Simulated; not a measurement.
# Data sheet: Cu₃N (DFT)

Cu3N:
```xyz
4
Lattice="0.0000 2.7393 2.7393 2.7393 0.0000 2.7393 2.7393 2.7393 0.0000" Properties=species:S:1:pos:R:3 pbc="T T T"
N      0.0000     0.0000     0.0000
Cu     2.7393     2.7393     2.7393
Cu     1.3696     1.3696     1.3696
Cu     4.1089     4.1089     4.1089
```

Space group Fm-3m (No. 225); conventional cell a = b = c = 5.479 Å, α = β = γ = 90.00°.

Method: DFT-PBEsol with PAW potentials. Structure relaxed to zero pressure with the same functional. Other levels are named where they apply.

### Cell and energy

```json
{
  "volume_per_atom": "10.28 Å³",
  "density": "8.27 g/cm³",
  "Formation energy from the elements (no fitted shifts)": "0.93 eV/atom"
}
```

### Electronic structure

```json
{
 "electronic_character": "metallic (no gap)",
 "Density of states at the Fermi level": "0.69 states/eV per atom (mean over ±0.08 eV)"
}
```

### Mechanics

```json
{
  "Bulk modulus (Birch–Murnaghan fit)": "172 GPa",
  "Pressure derivative B′": "4.7",
  "Elastic constants (relaxed ions, GPa)": "C11 = 143, C12 = 186, C44 = -73.6",
  "mechanical_stability": "unstable (C has a negative eigenvalue)"
}
```

### Phonons

```json
{
  "highest_zone_centre_frequency": "237 cm⁻¹",
  "zone_centre_stability": "unstable, softest mode 349i cm⁻¹"
}
```

A made-up cell: these elements were put on the sites of a structure type; neither database checked (COD, Materials Project) lists it. COD files the formula under space group No. 221, so this cell is another polymorph or a model. Its standing as an ambient phase is unchecked. The cell was relaxed with PBEsol under the symmetry of its start. No spin polarisation was allowed. As this level gives no gap, shear constants depend on the k-mesh and smearing (Fermi–Dirac, 0.1 eV here). As this level gives no gap, phonon frequencies hold no LO–TO term and depend on the k-mesh and smearing (Fermi–Dirac, 0.1 eV here). The references are the lowest solids computed at this level, not always the standard phases (solids in place of the gases).

Potentials: the earlier of the program's two PAW sets. The files were generated under PBE; for other functionals the program regenerates the frozen cores, and for LDA and PBEsol the local potential too.
